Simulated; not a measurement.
Forces come from PBE: a Nosé-Hoover thermostat at fixed volume, 1000 K, steps of 1 fs. Classical nuclei, no spin polarisation; a few dozen steps show the first response, not equilibrium. The structure comes from a prototype and may be hypothetical.

```yaml
crystal:
  lattice:
    - [9.4744138932, -1.0e-10, 0.0]
    - [-4.7372069465, 8.2050831175, 0.0]
    - [0.0, 0.0, 5.623553872]
  atoms:
    - { symbol: K, position: [0.1666666667, 0.3333333333, -0.0625024968] }
    - { symbol: K, position: [0.3333333333, 0.1666666667, 0.4374975032] }
    - { symbol: H, position: [0.1666666667, 0.3333333333, 0.4375024968] }
    - { symbol: H, position: [0.3333333333, 0.1666666667, 0.9375024968] }
    - { symbol: K, position: [0.1666666667, 0.8333333333, -0.0625024968] }
    - { symbol: K, position: [0.3333333333, 0.6666666667, 0.4374975032] }
    - { symbol: H, position: [0.1666666667, 0.8333333333, 0.4375024968] }
    - { symbol: H, position: [0.3333333333, 0.6666666667, 0.9375024968] }
    - { symbol: K, position: [0.6666666667, 0.3333333333, -0.0625024968] }
    - { symbol: K, position: [0.8333333333, 0.1666666667, 0.4374975032] }
    - { symbol: H, position: [0.6666666667, 0.3333333333, 0.4375024968] }
    - { symbol: H, position: [0.8333333333, 0.1666666667, 0.9375024968] }
    - { symbol: K, position: [0.6666666667, 0.8333333333, -0.0625024968] }
    - { symbol: K, position: [0.8333333333, 0.6666666667, 0.4374975032] }
    - { symbol: H, position: [0.6666666667, 0.8333333333, 0.4375024968] }
    - { symbol: H, position: [0.8333333333, 0.6666666667, 0.9375024968] }
kpoints:
  mp_grid: { grid: [3, 3, 2] }
hamiltonian:
  xc: pbe
scf:
  occupations: { method: fermi_dirac, width: 0.086 }
md:
  ensemble: nvt_nose_hoover
  temperature: 1000
  timestep: 1.0
  n_steps: 40
  initial_velocities: maxwell_boltzmann
  seed: 7058
```

Run as `dft run input.yaml --threads 4 --pin off --max-ram 3686MiB --backend cpu --events-out ev --progress --plain --runs-dir out`. Wall time 4.1 min on 4 threads of Arm Neoverse N1, on a shared host; peak host memory 1.1 GiB.

Task: How do temperature and energy develop?

Result: The temperature goes from 1000 K to 538 K in 40 fs. The thermostat hasn't had time to restore it. The atoms start on their lattice sites with kinetic energy alone, so much of it first passes into potential energy. 
```tsv
step	t (fs)	T (K)	free energy F from step 0 (meV/atom)	kinetic energy (meV/atom)	largest force (eV/Å)
0	0	1000	0.0	121.2	0.00
1	1	996	0.5	120.6	0.07
2	2	982	2.2	119.0	0.15
3	3	961	4.8	116.4	0.22
4	4	931	8.3	112.9	0.30
5	5	896	12.6	108.6	0.38
6	6	856	17.5	103.8	0.45
7	7	814	22.6	98.6	0.53
8	8	772	27.8	93.5	0.59
9	9	731	32.7	88.6	0.65
10	10	695	37.1	84.2	0.69
11	11	666	40.7	80.7	0.71
12	12	644	43.4	78.0	0.72
13	13	630	45.1	76.4	0.71
14	14	625	45.7	75.8	0.68
15	15	628	45.4	76.1	0.63
16	16	638	44.2	77.3	0.60
17	17	653	42.5	79.1	0.57
18	18	670	40.4	81.2	0.54
19	19	689	38.2	83.5	0.50
20	20	707	36.1	85.7	0.49
21	21	723	34.2	87.6	0.47
22	22	735	32.8	89.1	0.47
23	23	744	31.9	90.1	0.52
24	24	747	31.6	90.5	0.57
25	25	746	31.9	90.4	0.63
26	26	740	32.7	89.7	0.68
27	27	731	33.9	88.6	0.73
28	28	720	35.4	87.2	0.77
29	29	707	37.1	85.7	0.80
30	30	694	38.8	84.0	0.82
31	31	680	40.6	82.4	0.82
32	32	667	42.3	80.8	0.80
33	33	654	44.0	79.2	0.77
34	34	640	45.8	77.6	0.74
35	35	627	47.6	75.9	0.70
36	36	612	49.6	74.1	0.66
37	37	595	51.7	72.2	0.63
38	38	578	54.0	70.0	0.65
39	39	559	56.4	67.7	0.70
40	40	538	59.0	65.2	0.73
```

Positions (Å) and forces (eV/Å) at step 40:
```
K   -0.143   2.359  -0.276     0.112   0.320  -0.079
K    2.363   1.250   2.272    -0.065   0.248   0.334
H   -0.133   2.882   2.326     0.115  -0.067   0.148
H    2.132   1.025   5.190     0.186   0.291   0.085
K   -2.160   6.740  -0.139    -0.335  -0.030  -0.252
K   -0.090   5.762   2.507     0.159  -0.374  -0.081
H   -2.631   6.954   2.825     0.255  -0.216  -0.310
H    0.087   5.318   5.166    -0.104   0.039   0.104
K    4.673   3.106  -0.409     0.002  -0.617   0.131
K    7.173   1.473   2.762    -0.245  -0.164  -0.496
H    4.825   2.829   2.550    -0.127  -0.074  -0.091
H    6.915   1.125   5.336    -0.008   0.288   0.049
K    2.416   6.743  -0.706    -0.223   0.100   0.692
K    4.740   5.390   2.417    -0.130   0.431   0.054
H    2.306   6.946   2.480     0.047  -0.055  -0.259
H    4.561   5.608   5.357     0.362  -0.121  -0.028
```
